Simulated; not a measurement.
## Te$_{8}$Mo$_{3}$W: computed properties

All numbers below come from DFT PBE, scalar-relativistic, plane waves, PAW.

Cutoff 420 eV; k points 12×12×1 on the computed 12-atom cell (Γ-centred); Gaussian smearing, width 0.02 eV; no spin polarisation.

The structure is relaxed at this level of theory with its symmetry kept, and needn't be the ground state of this composition.

Space group P-6m2 (No. 187), hexagonal, a = 3.556 Å, c = 35.061 Å. Te on its first site is surrounded by 3 W at 2.74 Å; around Te on its second site lie 3 Mo at 2.74 Å; Te on its third site has 3 Mo at 2.74 Å; Te on its fourth site has 3 Mo at 2.74 Å; Mo on a site of symmetry 3m is surrounded by 6 Te at 2.74 Å; W is surrounded by 6 Te at 2.74 Å; 1 more site not described.

| Item | Value |
| --- | --- |
| Volume per atom | 32.00 Å³ |
| Formation energy from the elements' standard states (uncorrected) | -0.215 eV/atom |
| Kohn–Sham band gap | 0.88 eV, direct at K |
| Orbital (Löwdin) character of the top 1 eV of the valence band | Mo 4d 45 %, Te 5p 36 %, W 5d 15 % |
| Orbital (Löwdin) character of the lowest 1 eV of the conduction band | Mo 4d 55 %, Te 5p 28 %, W 5d 11 % |
| Electron masses at the edge by direction of the standard setting (m_e; one valley, along these axes only; no spin-orbit coupling) | x: 0.56, 0.55, 0.54; y: 0.56, 0.55, 0.54; z: over 30, over 30, over 30 |
| Hole masses at the edge by direction of the standard setting (m_e; one valley, along these axes only; no spin-orbit coupling) | x: 0.41; y: 0.41; z: over 30 |

Spin-orbit coupling is left out, which matters for the bands of heavy elements. The cell holds layers, chains or molecules and no dispersion correction was added, so their binding is poorly described.

The cell was found from a structure generator's guess, not taken from experiment. Kohn–Sham gaps at this level usually fall short of measured ones. Löwdin shares on free-atom orbitals overweight diffuse shells in the empty bands.

Wall times with 12 atoms in the input, where recorded: PBE cell relaxation, 70 s; PBE single point, 4.5 min. They ran on 4 threads of Arm Neoverse V2. Launch command: `dft run input.yaml --threads 4 --pin off --max-ram 8192MiB --backend cpu --events-out ev --progress --plain --runs-dir out`. The times give a sense of scale, and aren't a controlled comparison. The hosts were shared, and the program was a development build.
